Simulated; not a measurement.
Given:

SiO₂:
```cif
data_O8Si4
_chemical_formula_sum 'Si4 O8'
_space_group_name_H-M_alt 'P 1'
_space_group_IT_number 1
_cell_length_a 5.09136
_cell_length_b 5.09136
_cell_length_c 8.85519
_cell_angle_alpha 70.745
_cell_angle_beta 109.255
_cell_angle_gamma 121.905
loop_
_space_group_symop_operation_xyz
  'x, y, z'
loop_
_atom_site_label
_atom_site_type_symbol
_atom_site_fract_x
_atom_site_fract_y
_atom_site_fract_z
_atom_site_occupancy
Si1 Si 0.34082 0.96536 0.31295 1
Si2 Si 0.65918 0.03464 0.68705 1
Si3 Si 0.96536 0.34082 0.18705 1
Si4 Si 0.03464 0.65918 0.81295 1
O1 O 0.19436 0.60027 0.30254 1
O2 O 0.80564 0.39973 0.69746 1
O3 O 0.60027 0.19436 0.19746 1
O4 O 0.39973 0.80564 0.80254 1
O5 O 0.94207 0.94207 0.75000 1
O6 O 0.05793 0.05793 0.25000 1
O7 O 0.50000 0.00000 0.50000 1
O8 O 0.00000 0.50000 0.00000 1
```

This is the PBEsol-relaxed structure.

**Question.** All from PBEsol (plane waves, PAW), unless another level is named. Estimate the Poisson's ratio.

**Answer.** -0.03.

**Question.** What about the highest zone-centre frequency (without LO–TO term)?

**Answer.** 152.7 meV.

Space group C2/c. The workflow started from a Materials Project entry (that database holds measured and hypothetical structures alike); the Crystallography Open Database files this formula in space group No. 15, but the cells were not matched. It is not the phase usual at ambient conditions (space group No. 92, 152, 154). The PBEsol relaxation kept the symmetry of its start; of distortions, only those at the zone centre were tested.

Potentials: the later of the program's two PAW sets.
